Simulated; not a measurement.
**Several inputs for MoS2**

Cell: a structure deposited in the COD, atoms as given.

Space group P6_3/mmc (No. 194); a = 3.1690, c = 12.3240 Å, γ = 120.00°.

```
site  Wyckoff  site symmetry       x       y       z
  Mo       2c           -6m2  0.3333  0.6667  0.2500
   S       4f            3m.  0.3333  0.6667  0.6230
```

One atom of each set is listed.

Reference run. The numbers come from a DFT calculation (PBE, plane waves and PAW, scalar-relativistic, collinear spin, 420 eV cutoff, Γ-centred 11×11×3 k-points, Fermi–Dirac smearing 0.02 eV). Start moments as typed (μB): 2 on each Mo, none on the rest.

It gives V_zz (10²¹ V/m²) Mo -7.53 (η 0.00), S -5.24 (η 0.00). Each of these runs changes the input as listed (caps on SCF iterations aside):

A. scf.occupations.method: fermi_dirac → cold; scf.occupations.width: 0.02 → 0.01; scf.convergence.dr2_threshold: not typed → 1e-08
B. kpoints.mp_grid.shift: not typed → [0.5, 0.5, 0.5]
C. hamiltonian.xc: pbe → lda; scf.mixing.algorithm: not typed → anderson; scf.mixing.beta: not typed → 0.3; accuracy: not typed → medium
D. hamiltonian.hubbard: not typed → {sites: [{species: Mo, l: d, u_eff: 3.0}], double_counting: amf}

(1) How does each run end, and how far do the gradients move?

Answers

(1) 

| run | Mo V_zz (η) | S V_zz (η) | largest change of a gradient tensor, all atoms | note |
| --- | --- | --- | --- | --- |
| A | -7.53 (0.00) | -5.24 (0.00) | 0.00 | converged |
| B | -7.53 (0.00) | -5.24 (0.00) | 0.00 | converged; the mesh lowers the symmetry |
| C | -7.64 (0.00) | -5.26 (0.00) | 0.11 | converged; another functional |
| D | -8.48 (0.00) | -5.37 (0.00) | 0.95 | converged |

Run D moves them most, on Mo (V_zz from -7.53 to -8.48).

Run C changes hamiltonian.xc, accuracy together, so the table can't tell their shares apart.

On the reference run: Without spin–orbit coupling (the program notes it for Mo) the gradients can shift by some per cent, and by up to a factor of two, as the program warns. The start moments die out, and the run ends without spin.

Timing: 5 timed runs behind this (inputs of 6 atoms) took 3 to 5.6 s of wall time each (median 3.6 s), on 4 threads of AMD EPYC 9R45 (Zen 5). Launch command: `dft run input.yaml --threads 4 --pin off --max-ram 10240MiB --backend cpu --events-out ev --progress --plain --runs-dir out`. The hosts were shared, so the times are rough. The program was a development build.
